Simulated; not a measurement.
CaCl2 (Pnnm) was relaxed and computed twice (plane waves, PAW), once with PBE and once with r²SCAN.

```json
[
 {"": "cell", "run 1": "a = 6.4521 Å, b = 6.4632 Å, c = 4.1950 Å, α = β = γ = 90.00°", "run 2": "a = 6.2509 Å, b = 6.4875 Å, c = 4.1560 Å, α = 90.00°, β = 90.00°, γ = 90.00°"},
 {"": "gap (eV)", "run 1": "5.33", "run 2": "6.02"},
 {"": "ΔH_f (eV/atom)", "run 1": "-2.41", "run 2": "-2.67"},
 {"": "electron conductivity mass (mₑ)", "run 1": "0.96", "run 2": "0.90"}
]
```

Q: Which run used which functional?

A: Run 1 is PBE, run 2 is r²SCAN.

Standing as an ambient phase not checked: CaCl2, Pnnm (Ca on 2a, Cl on 4g). All cells were relaxed under the symmetry of their starts (and spin orders); stability against distortions was not tested throughout.

Potentials: the later of the program's two PAW sets.

The program is a plane-wave DFT code.

Formation energies count from the lowest solids of the elements computed at the same level, not from gases.
